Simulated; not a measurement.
## How far is this EuAg from the hull?

These are results of DFT PBE, scalar-relativistic, plane waves, PAW, not measurements. Settings: cutoff 420 eV, Γ-centred meshes spaced at most about 0.3 Å⁻¹, and about 0.25 Å⁻¹ or finer for metals (2π included), Gaussian smearing. Spin is collinear.

The zero of energy is the elements' standard structures at the same level; no fitted shifts are applied.

All energies are static (0 K, no zero-point motion). The 4f shell of Eu is treated without a Hubbard U, which places its levels poorly. Another magnetic order may lie lower.

The competitors are the elements and 4 reference phases of this chemical system (from databases or known types: Eu3Ag2, EuAg, EuAg2, EuAg5), relaxed at the same level; other known phases may be missing.

The candidate was reached from: NaH type (Fm-3m).

```cif
data_structure
_symmetry_space_group_name_H-M 'Fm-3m'
_symmetry_Int_Tables_number 225
_cell_length_a 6.3660
_cell_length_b 6.3660
_cell_length_c 6.3660
_cell_angle_alpha 90.000
_cell_angle_beta 90.000
_cell_angle_gamma 90.000
_cell_volume 257.98
loop_
_atom_site_label
_atom_site_type_symbol
_atom_site_symmetry_multiplicity
_atom_site_Wyckoff_symbol
_atom_site_fract_x
_atom_site_fract_y
_atom_site_fract_z
_atom_site_occupancy
Eu1 Eu 4 a 0.00000 0.00000 0.00000 1
Ag1 Ag 4 b 0.50000 0.00000 0.00000 1
```

Problem. Is it stable, and against what?

Solution. Not the lowest form: another structure of the same formula lies lower. Its formation energy is -0.163 eV/atom. The lowest competing phase at this composition is this:

```tsv
phase	space group	source	share of atoms	ΔE_f (eV/atom)
EuAg	Pnma (No. 62)	Materials Project	1.0000	-0.338
```

The candidate lies 175 meV/atom above this phase. The candidate matches no cell in the subsets of the Crystallography Open Database and the Materials Project at hand. It is metastable at best. Whether it is a true minimum wasn't tested by phonons. It has the rock salt type. It carries parallel moments up to 6.8 μB.
